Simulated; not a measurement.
A run. Input:

Input:
```yaml
crystal:
  lattice:
    - [4.2312662403, 0.0, 0.0]
    - [-2.1156331201, 3.6643840543, 0.0]
    - [0.0, 0.0, 47.0]
  periodic: [true, true, false]
  atoms:
    - { symbol: Ge, position: [0.0, 0.0, 0.4216509447] }
    - { symbol: Ge, position: [0.3333333333, 0.6666666667, 0.4384203646] }
    - { symbol: Ge, position: [0.3333333333, 0.6666666667, 0.4911643119] }
    - { symbol: Ge, position: [0.6666666667, 0.3333333333, 0.5088356881] }
    - { symbol: Ge, position: [0.6666666667, 0.3333333333, 0.5615796354] }
    - { symbol: Ge, position: [0.0, 0.0, 0.5783490553] }
    - { symbol: H, position: [0.0, 0.0, 0.3884856993] }
    - { symbol: H, position: [0.0, 0.0, 0.6115143007] }
kpoints:
  mp_grid: { grid: [12, 12, 1] }
basis: { xc_grid: 2 }
hamiltonian:
  xc: pbe
  pseudopotentials: { paw: { folder: ./paw }, kind: paw }
scf:
  occupations: { method: gaussian, width: 0.005 }
relax:
  f_tol: 0.005
  max_steps: 150
output:
  eigenvalues: true
  stress: true
  write_potential: true
  volumetric_format: []
```

Output (shortened):

```
WARN output.stress: scf.convergence.dr2_threshold = 2.5e-8 eV (the default of a walk held to its f_tol) is looser than the 8e-10 eV advised for a printed …
Pseudopotential: Ge, paw, valence charge 14
Pseudopotential: H, paw, valence charge 1
Functional definition: PBE
Crystal: 8 atoms, lattice volume = 728.734 Å³
Basis set: ecut = 420 eV, 14191 PW (Γ), exchange–correlation on 60×60×640 points (8 copies of the dense FFT grid, shifted against one another)
Bands: 52, of which v1, the nominal top of the filled ones, is band 43 counted from 1 (42 counted from 0)
Symmetry: 12 space group operations
Space group: P-3m1 (ITA 164), of the structure as read, at distance tolerance 9.0e-5 Å
k-points: 19 of 144
SCF 1 converged in 10 iterations: F = -25800.975518 eV  dr2 = 2.18e-8
relax step   1: F+E_penalty+E_count = -25800.97551841 eV  Δ(F+E_penalty+E_count) = +0.000e0 eV  max|allowed force component| = 3.436e-1 eV/Å  Δτ_max = 0.0000 Å  (10 SCF iters, dr2 threshold 6.25e-7 eV, accepted)
Crystal: 8 atoms, lattice volume = 728.734 Å³
SCF 2 converged in 8 iterations: F = -25800.969196 eV  dr2 = 1.58e-7
relax step   2: F+E_penalty+E_count = -25800.96919632 eV  Δ(F+E_penalty+E_count) = +6.322e-3 eV  max|allowed force component| = 3.149e-1 eV/Å  Δτ_max = 0.1510 Å  (8 SCF iters, dr2 threshold 7.38e-6 eV, rejected (line search))
Crystal: 8 atoms, lattice volume = 728.734 Å³
SCF 3 converged in 8 iterations: F = -25800.997029 eV  dr2 = 6.08e-8
relax step   3: F+E_penalty+E_count = -25800.99702910 eV  Δ(F+E_penalty+E_count) = -2.151e-2 eV  max|allowed force component| = 1.514e-2 eV/Å  Δτ_max = 0.0694 Å  (8 SCF iters, dr2 threshold 1.00e-7 eV, accepted)
Crystal: 8 atoms, lattice volume = 728.734 Å³
SCF 4 converged in 7 iterations: F = -25800.997069 eV  dr2 = 1.01e-8
relax step   4: F+E_penalty+E_count = -25800.99706921 eV  Δ(F+E_penalty+E_count) = -4.011e-5 eV  max|allowed force component| = 7.484e-3 eV/Å  Δτ_max = 0.0069 Å  (7 SCF iters, accepted)
Crystal: 8 atoms, lattice volume = 728.734 Å³
SCF 5 converged in 6 iterations: F = -25800.997094 eV  dr2 = 5.22e-9
relax step   5: F+E_penalty+E_count = -25800.99709360 eV  Δ(F+E_penalty+E_count) = -2.439e-5 eV  max|allowed force component| = 7.338e-4 eV/Å  Δτ_max = 0.0027 Å  (6 SCF iters, accepted)
WARN: The output density's exchange-correlation potential varies sharply where the density is thin …
SCF converged after 6 iterations
Free energy (F): -25800.997094 eV
Harris-Foulkes:  -25800.997094 eV  (|F-HF|=6.08e-9)
Internal energy: -25800.997054 eV  (E = F + TS)
E sigma→0 (E₀):  -25800.997074 eV
Entropy (-TS):   -0.000039 eV (-0.005 meV/atom)
Fermi energy:    -4.773940 eV
--- Per-component energies (eV) ---
  E_band       = -1993.159290
  E_kinetic    = 574.309919
  E_local      = -382289.418627  (includes V_loc(G=0)·N_el)
  E_nonlocal   = 1305.155309
  E_hartree    = 190285.825127
  E_xc         = -442.660372
  E_vxc        = -406.682562  (∫ρ·V_xc dr)
  E_paw        = -12079.881755  (= ΣΔE_a)
  E_vpaw       = -1748.144094  (= ΣTr[D̂ρ^β])
  E_aug_tail   = -0.001805  (compensation charges beyond the density's cutoff)
  E_ewald      = 176845.675150
  E_smearing   = -0.000039  (= −TS)
  E_closure    =  0.000000  (closes the sum)
  Σ components = -25800.997094   (vs F -25800.997094, Δ=0.00e0)
--- Forces (eV/Å), atoms counted from 1 ---
  atom   1  Ge     0.00000000     0.00000000    -0.00073383
  atom   2  Ge     0.00000000     0.00000000     0.00001152
  atom   3  Ge     0.00000000     0.00000000    -0.00050033
  atom   4  Ge     0.00000000     0.00000000     0.00050033
  atom   5  Ge     0.00000000     0.00000000    -0.00001152
  atom   6  Ge     0.00000000     0.00000000     0.00073383
  atom   7  H      0.00000000     0.00000000     0.00030883
  atom   8  H      0.00000000     0.00000000    -0.00030883
  max |Σ_I F_I| component: 1.86e-17 eV/Å
--- 2D stress c σ (N/m, compression-positive) ---
       -5.058059       0.000000       0.000000
        0.000000      -5.058059       0.000000
        0.000000       0.000000       0.000000
  P = ½ c Tr σ = -5.0581 N/m
--- Band table (eV; the first three rows and the last of 19) ---
  k-point 0: bands = ["-29.1238", "-29.1204", "-29.1204", "-29.1097", "-29.1071", "-29.1071", "-29.0991", "-29.0991", "-29.0698", "-29.0698", "-29.0483", "-29.0483", "-29.0440", "-29.0440", "-28.9911", "-28.9896", "-28.9622", "-28.9622", "-28.9484", …
  k-point 1: bands = ["-29.1266", "-29.1255", "-29.1225", "-29.1087", "-29.1086", "-29.1036", "-29.1018", "-29.0994", "-29.0688", "-29.0678", "-29.0462", "-29.0460", "-29.0394", "-29.0388", "-28.9923", "-28.9908", "-28.9650", "-28.9647", "-28.9498", …
  k-point 2: bands = ["-29.1350", "-29.1296", "-29.1268", "-29.1129", "-29.1101", "-29.1082", "-29.1014", "-29.0959", "-29.0651", "-29.0624", "-29.0413", "-29.0398", "-29.0293", "-29.0279", "-28.9953", "-28.9930", "-28.9730", "-28.9690", "-28.9521", …
  k-point 18: bands = ["-29.1514", "-29.1474", "-29.1474", "-29.1432", "-29.1432", "-29.0839", "-29.0796", "-29.0554", "-29.0554", "-29.0320", "-29.0279", "-29.0279", "-29.0205", "-29.0049", "-29.0049", "-28.9923", "-28.9816", "-28.9816", "-28.9794", …
  ° read free of the cell's end (the report's vacuum.weakly_bound_levels)
--- Relaxed structure (5 steps of the walk, 4 accepted, 0 SCFs on fresh bases) ---
  F+E_penalty+E_count = -25800.99709360 eV   max|allowed force component| = 7.338e-4 eV/Å
  cell:  # Å, volume = 728.7343 Å³
    - [4.231266240314278, -2.8867378539225265e-11, 0.0]
    - [-2.115633120132139, 3.664384054302069, 0.0]
    - [0.0, 0.0, 47.0]
  atoms:
    - { symbol: Ge, position: [5.735227447186288e-19, 1.1470454894508122e-18, 0.4230461373050567] }
    - { symbol: Ge, position: [0.3333333333333333, 0.6666666666666667, 0.4386922680542826] }
    - { symbol: Ge, position: [0.3333333333333333, 0.6666666666666667, 0.49163412502120524] }
    - { symbol: Ge, position: [0.6666666666666667, 0.3333333333333333, 0.5083658749787947] }
    - { symbol: Ge, position: [0.6666666666666667, 0.3333333333333333, 0.5613077319457175] }
    - { symbol: Ge, position: [-5.735227447186288e-19, -1.1470454894508122e-18, 0.5769538626949433] }
    - { symbol: H, position: [5.371644823667704e-19, 1.074328964746236e-18, 0.3897924441857061] }
    - { symbol: H, position: [-5.371644823667704e-19, -1.074328964746236e-18, 0.6102075558142939] }
```

Cost: about 2.4 core-minutes (a rough figure) on shared cores.

This run is a variant of the relaxed cell: strain +4 % along x, +4 % along y, atoms relaxed.

The layer was typed in or built on a layer type; whether it exists free-standing was not checked. The strained cell keeps its size and symmetry.

Potentials: the earlier of the program's two PAW sets.

The program is a plane-wave DFT code.
